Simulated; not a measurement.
ZrMo (CsCl type), relaxed with PBE (plane waves, PAW): a = b = c = 3.3411 Å, α = β = γ = 90.00°.

- ΔH_f (eV/atom): 0.07
- B₀ by P(V) fit (GPa): 150

The same phase is relaxed and computed with PBEsol in the same code. What are the cell and these values now?

a = 3.2995 Å, b = 3.2995 Å, c = 3.2995 Å, α = 90.00°, β = 90.00°, γ = 90.00°.

- ΔH_f (eV/atom) = 0.07
- B₀ by P(V) fit (GPa) = 161

Typed or built starts, not in the databases checked: ZrMo, CsCl type. All cells were relaxed under the symmetry of their starts (and spin orders); stability against distortions was not tested throughout. Rows with no word on spin ran without spin polarisation. Spin–orbit coupling is left out wherever it is not named.

Potentials: the earlier of the program's two PAW sets. The files were generated under PBE; for other functionals the program regenerates the frozen cores, and for LDA and PBEsol the local potential too.

The program is a plane-wave DFT code.

Formation energies count from the lowest solids of the elements computed at the same level, not from gases.
